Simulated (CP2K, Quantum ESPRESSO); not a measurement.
This is a calculation of TiSe for CP2K 2026.2. The cell comes from a database or a generator and needn't be the stable form of this composition.

tise_scf.inp

```
&GLOBAL
  PROJECT tise_scf
  RUN_TYPE ENERGY_FORCE
  PRINT_LEVEL LOW
&END GLOBAL
&FORCE_EVAL
  METHOD QS
  STRESS_TENSOR ANALYTICAL
  &DFT
    BASIS_SET_FILE_NAME BASIS_MOLOPT_UZH
    POTENTIAL_FILE_NAME POTENTIAL_UZH
    &MGRID
      CUTOFF 450
      REL_CUTOFF 60
      NGRIDS 5
    &END MGRID
    &QS
      METHOD GPW
      EPS_DEFAULT 1.0E-10
    &END QS
    &KPOINTS
      SCHEME MONKHORST-PACK 8 8 8
      GAMMA_CENTERED T
      SYMMETRY T
      SYMMETRY_BACKEND SPGLIB
    &END KPOINTS
    &SCF
      SCF_GUESS ATOMIC
      EPS_SCF 1.0E-6
      MAX_SCF 100
      ADDED_MOS 13
      CHOLESKY OFF
      EPS_EIGVAL 1.0E-7
      &DIAGONALIZATION ON
        ALGORITHM STANDARD
      &END DIAGONALIZATION
      &MIXING ON
        METHOD BROYDEN_MIXING
        ALPHA 0.4
        BETA 1.5
        NBUFFER 8
      &END MIXING
      &SMEAR ON
        METHOD FERMI_DIRAC
        ELECTRONIC_TEMPERATURE [K] 580.226
      &END SMEAR
    &END SCF
    &XC
      &XC_FUNCTIONAL
        &GGA_X_PBE
        &END GGA_X_PBE
        &GGA_C_PBE
        &END GGA_C_PBE
      &END XC_FUNCTIONAL
    &END XC
    &PRINT
      &KPOINTS ON
      &END KPOINTS
      &MULLIKEN ON
      &END MULLIKEN
      &MO ON
        ENERGIES T
        OCCUPATION_NUMBERS T
        &EACH
          QS_SCF 0
        &END EACH
        ADD_LAST NUMERIC
      &END MO
      &LOWDIN ON
      &END LOWDIN
      &HIRSHFELD ON
        SHAPE_FUNCTION DENSITY
      &END HIRSHFELD
    &END PRINT
  &END DFT
  &SUBSYS
    &CELL
      A 3.4034008100 0.0000000000 0.0000000000
      B 0.0000000000 3.4034008100 0.0000000000
      C 0.0000000000 0.0000000000 3.4034008100
      PERIODIC XYZ
    &END CELL
    &COORD
      SCALED
      Ti  0.0000000000 0.0000000000 0.0000000000
      Se  0.5000000000 0.5000000000 0.5000000000
    &END COORD
    &KIND Ti
      BASIS_SET TZVP-MOLOPT-PBE-GTH-q12
      POTENTIAL GTH-PBE-q12
    &END KIND
    &KIND Se
      BASIS_SET TZVP-MOLOPT-PBE-GTH-q6
      POTENTIAL GTH-PBE-q6
    &END KIND
    &PRINT
      &ATOMIC_COORDINATES ON
      &END ATOMIC_COORDINATES
      &CELL ON
      &END CELL
      &SYMMETRY ON
      &END SYMMETRY
    &END PRINT
  &END SUBSYS
  &PRINT
    &FORCES ON
    &END FORCES
    &STRESS_TENSOR ON
    &END STRESS_TENSOR
  &END PRINT
&END FORCE_EVAL
```

Potentials or basis: POTENTIAL_UZH Ti GTH-PBE-q12, Se GTH-PBE-q6; TZVP-MOLOPT-PBE-GTH basis.

Launch:

```console
$ OMP_NUM_THREADS=1 cp2k.psmp -i tise_scf.inp -o tise_scf.out
```

Question: Set up the same calculation for Quantum ESPRESSO 7.5. Potentials or basis there: SSSP 1.3 efficiency PBE, cutoff 748 eV.

Answer: As run (cutoffs and basis follow the program's own potentials, and thresholds, step limits or extra output files can differ):

The input pw.in:

```
&CONTROL
  calculation = 'scf'
  prefix = 'pwscf'
  outdir = './tmp'
  pseudo_dir = './pseudo'
  tprnfor = .true.
  tstress = .true.
  disk_io = 'low'
/
&SYSTEM
  ibrav = 0
  nat = 2
  ntyp = 2
  ecutwfc = 55
  ecutrho = 440
  nbnd = 15
  occupations = 'smearing'
  smearing = 'fd'
  degauss = 0.00367493
/
&ELECTRONS
  conv_thr = 4d-10
  electron_maxstep = 120
  mixing_beta = 0.5
/
ATOMIC_SPECIES
Ti    47.8670 ti_pbe_v1.4.uspp.F.UPF
Se    78.9710 Se_pbe_v1.uspp.F.UPF
CELL_PARAMETERS angstrom
   3.4034008100    0.0000000000    0.0000000000
   0.0000000000    3.4034008100    0.0000000000
   0.0000000000    0.0000000000    3.4034008100
ATOMIC_POSITIONS crystal
Ti     0.0000000000    0.0000000000    0.0000000000
Se     0.5000000000    0.5000000000    0.5000000000
K_POINTS automatic
8 8 8 0 0 0
```

pp_density.in

```
&INPUTPP
  prefix = 'pwscf'
  outdir = './tmp'
  filplot = 'density.dat'
  plot_num = 0
/
&PLOT
  nfile = 1
  filepp(1) = 'density.dat'
  iflag = 3
  output_format = 6
  fileout = 'density.cube'
/
```

The input pp_potential.in:

```
&INPUTPP
  prefix = 'pwscf'
  outdir = './tmp'
  filplot = 'potential.dat'
  plot_num = 11
/
&PLOT
  nfile = 1
  filepp(1) = 'potential.dat'
  iflag = 3
  output_format = 6
  fileout = 'potential.cube'
/
```

Potentials or basis: SSSP 1.3 efficiency PBE.

Run with:

```console
$ OMP_NUM_THREADS=1 pw.x -in pw.in > pw.out
$ OMP_NUM_THREADS=1 pp.x -in pp_density.in > pp_density.out
$ OMP_NUM_THREADS=1 pp.x -in pp_potential.in > pp_potential.out
```

Both were run:

|  | CP2K | Quantum ESPRESSO |
| --- | --- | --- |
| Pressure | -13.7 GPa | -14.3 GPa |

The cell lies far from this level's equilibrium.

Pressure is positive in compression.

Wall time with 2 atoms in the input: PBE single point in Quantum ESPRESSO, 38 s on one thread of AMD EPYC (Zen 3). The hosts were shared with other jobs, which can slow a run.
